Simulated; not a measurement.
The relaxed structure here is a generated cell of Si2Mo: the first start was made by a random draw of sites in a space group, and the end was not matched to a known phase here, so it may be hypothetical. Known forms of Si2Mo include space group No. 139.

One stationary structure of Si$_{2}$Mo. Space group C2/m (No. 12). The numbers are results of PBE (plane waves to 420 eV, PAW, scalar-relativistic), not measurements.

```cif
data_Mo2Si4
_chemical_formula_sum 'Mo2 Si4'
_space_group_name_H-M_alt 'C2/m'
_space_group_IT_number 12
_space_group_name_Hall '-C 2y'
_cell_length_a 4.94253
_cell_length_b 4.87588
_cell_length_c 4.83913
_cell_angle_alpha 90.000
_cell_angle_beta 108.640
_cell_angle_gamma 90.000
loop_
_space_group_symop_operation_xyz
  'x, y, z'
  '-x, -y, -z'
  '-x, y, -z'
  'x, -y, z'
  'x+1/2, y+1/2, z'
  '-x+1/2, -y+1/2, -z'
  '-x+1/2, y+1/2, -z'
  'x+1/2, -y+1/2, z'
loop_
_atom_site_label
_atom_site_type_symbol
_atom_site_symmetry_multiplicity
_atom_site_Wyckoff_symbol
_atom_site_fract_x
_atom_site_fract_y
_atom_site_fract_z
_atom_site_occupancy
Mo1 Mo 2 c 0.50000 0.50000 0.50000 1
Si1 Si 2 d 0.00000 0.50000 0.50000 1
Si2 Si 2 a 0.00000 0.00000 0.00000 1
```
(The calculation used a cell of 3 atoms; values per cell refer to that cell.)

| Item | Result |
|---|---|
| Volume per atom | 18.42 Å³ |
| Density | 4.57 g/cm³ |
| Band gap | zero (metallic) |
| Density of states at the Fermi level | about 0.39 states/eV/atom (0.05 eV Fermi–Dirac broadening, 14×14×10 k-mesh) |
| Shortest distances | Mo–Si 2.42 Å; Si–Si 2.85 Å; Mo–Mo 3.47 Å |
| k-mesh | 14×14×10 |

Band energies at high-symmetry points (eV from the Fermi level; labels of this space group; no spin-orbit coupling), from −5 eV up to 1.3 eV:

| point | energies |
|---|---|
| Γ | -3.49 -3.14 -1.06 -0.41 -0.40 0.96 1.20 |
| A | -3.27 -3.27 -1.05 -0.48 -0.40 0.91 |
| I2 | -3.66 -3.52 -2.78 -2.67 -1.55 -0.03 |
| I | -3.66 -3.52 -2.78 -2.67 -1.55 -0.03 |
| M2 | -3.58 -3.46 -2.84 -2.26 -1.67 -0.24 |
| Y | -3.74 -3.53 -1.79 -1.42 -1.38 1.24 |
| L2 | -3.37 -3.09 -0.05 1.24 |
| V2 | -4.89 -3.39 -2.62 -1.72 -0.01 0.78 1.13 |

No spin polarisation in the result.

The run could not lose the symmetry of its start: the end is stationary, and may be a saddle point rather than a minimum.

All atoms sit on sites fixed by symmetry, so only the cell could relax.
